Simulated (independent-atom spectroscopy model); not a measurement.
Simulated for a thin specimen: atoms × partial cross section (first Born approximation, Dirac-Hartree-Slater continuum), single scattering, no white lines or giant resonances. Listed are K, p, d and f edges from 35 to 3200 eV; where a pair is split by more than 0.35 of the window only the lower edge is given, and overlap of windows is ignored. Conditions: 100 keV beam, collection semi-angle 50 mrad, window 50 eV.

Problem. Every element of the compound shows at least one peak. Which elements are present, and in what ratio?

| edge (eV) | relative intensity |
| --- | --- |
| 55 | 100.0 |
| 685 | 1.0 |

In this model the signal per atom, relative to the largest, is 1.00 for the peak at 55, 0.0103 for the peak at 685.

Solution. LiF. Assignments: 55 Li K, 685 F K. Intensity over signal per atom gives Li 100.0/1.00 ≈ 100, F 1.0/0.0103 ≈ 100, in the ratio 1 : 1.
